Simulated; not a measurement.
**How far is this Mn2B from the hull?**

Theory: DFT PBE, scalar-relativistic, plane waves, PAW. All cells share a 420 eV cutoff and Γ-centred k meshes spaced at most about 0.3 Å⁻¹ (about 0.25 or finer for metals, 2π included). Spin is collinear in cells that carry moments; the others ran without spin or lost their moments.

Formation energies are uncorrected and refer to the elements' standard structures at the same level.

These are static total energies at zero pressure. Another magnetic order may lie lower.

The competitors are the elements and 5 reference phases of this chemical system (from databases or known types: Mn2B, Mn3B4, MnB, MnB2, MnB4), relaxed at the same level; other known phases may be missing.

The candidate was reached from: random cell.

```xyz
3
Lattice="1.9088 1.1020 2.5141 -1.9088 1.1020 2.5141 0.0000 -2.2041 2.5141" Properties=species:S:1:pos:R:3 pbc="T T T"
Mn    0.0000    0.0000    4.7523
Mn    0.0000    0.0000    2.7901
B     0.0000    0.0000    0.0000
```

Q: Where does it stand against these competitors?

A: Not the lowest form: another structure of the same formula lies lower. Its formation energy is 0.427 eV/atom. The lowest competing phase at this composition is this:

| phase | space group | source | share of atoms | ΔE_f (eV/atom) |
| --- | --- | --- | --- | --- |
| Mn2B | Fmmm (No. 69) | COD | 1.0000 | -0.398 |

The candidate lies 0.82 eV/atom above this phase. The candidate matches no cell in the subsets of the Crystallography Open Database and the Materials Project at hand. The margin is far too high for a likely synthesis. 
